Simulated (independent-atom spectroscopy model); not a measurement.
X-ray reflectivity of HfN / Si

Model calculation of the specular X-ray reflectivity by Parratt recursion with Névot-Croce roughness and Henke factors; no beam divergence or background; θ is the grazing angle of incidence, not 2θ. Photon energy 10000 eV; layers from the top.

```csv
layer,density (g/cm³),thickness (nm),roughness of its top (nm)
HfN,13.59,4.31,0.8
Si,2.33,substrate,0.12
```

| θ (°) | log₁₀ R |
| --- | --- |
| 0.1 | -0.04 |
| 0.15 | -0.07 |
| 0.2 | -0.19 |
| 0.25 | -0.32 |
| 0.3 | -0.45 |
| 0.35 | -0.59 |
| 0.4 | -0.75 |
| 0.45 | -0.92 |
| 0.5 | -1.12 |
| 0.55 | -1.33 |
| 0.6 | -1.57 |
| 0.65 | -1.84 |
| 0.7 | -2.14 |
| 0.75 | -2.50 |
| 0.8 | -2.95 |
| 0.85 | -3.52 |
| 0.9 | -3.95 |
| 0.95 | -3.72 |
| 1 | -3.46 |
| 1.05 | -3.32 |
| 1.1 | -3.26 |
| 1.15 | -3.26 |
| 1.2 | -3.29 |
| 1.25 | -3.36 |
| 1.3 | -3.45 |
| 1.35 | -3.55 |
| 1.4 | -3.67 |
| 1.45 | -3.80 |
| 1.5 | -3.92 |
| 1.55 | -4.03 |
| 1.6 | -4.12 |
| 1.65 | -4.19 |
| 1.7 | -4.23 |
| 1.75 | -4.27 |
| 1.8 | -4.30 |
| 1.85 | -4.33 |
| 1.9 | -4.36 |
| 1.95 | -4.40 |
| 2 | -4.44 |
| 2.05 | -4.49 |
| 2.1 | -4.54 |
| 2.15 | -4.59 |
| 2.2 | -4.64 |
| 2.25 | -4.68 |
| 2.3 | -4.73 |
| 2.35 | -4.77 |
| 2.4 | -4.82 |
| 2.45 | -4.86 |
| 2.5 | -4.90 |
| 2.55 | -4.93 |
| 2.6 | -4.97 |
| 2.65 | -5.01 |
| 2.7 | -5.05 |
| 2.75 | -5.08 |
| 2.8 | -5.12 |
| 2.85 | -5.16 |
| 2.9 | -5.19 |
| 2.95 | -5.23 |
| 3 | -5.26 |
| 3.05 | -5.30 |

The reflectivity stays below one half from 0.25° on. Away from its ends the grid shows 1 minimum deeper than 0.02 in log₁₀ R, and log₁₀ R is -5.3 at 3.05°.
